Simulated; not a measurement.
According to r²SCAN (plane waves, PAW), TaN in a hypothetical cubic phase of the NbO type (Pm-3m; Ta on 3c, N on 3d) relaxes to a = 4.230 Å. Ta has 4 nearest neighbours from 2.11 Å (square planar); N has 4 nearest neighbours from 2.11 Å (square planar). Its formation energy from the elements is -0.83 eV/atom, with no fitted shifts.

Electronic character: metallic (no gap). Gap from r²SCAN with spin–orbit coupling: none (metallic).

The bulk modulus is 293 GPa. The relaxed-ion elastic constants in GPa are C11 = 422, C12 = 230, C44 = 49.1. The elastic constants imply a Debye temperature near 324 K. Bader charges are Ta +1.61, N -1.61 e.

The start of the workflow was typed in or built on a structure type; neither database checked (COD, Materials Project) lists it. It is not the phase usual at ambient conditions, which is hexagonal, nor the known rocksalt form. The r²SCAN relaxation kept the symmetry of its start; whether a distortion lowers the energy is not shown. No spin polarisation was allowed. As this level gives no gap, shear constants depend on the k-mesh and smearing (Fermi–Dirac, 0.1 eV here). The references are the lowest solids computed at this level, not always the standard phases (solids in place of the gases). Spin–orbit coupling is left out wherever it is not named.

Potentials: the later of the program's two PAW sets.
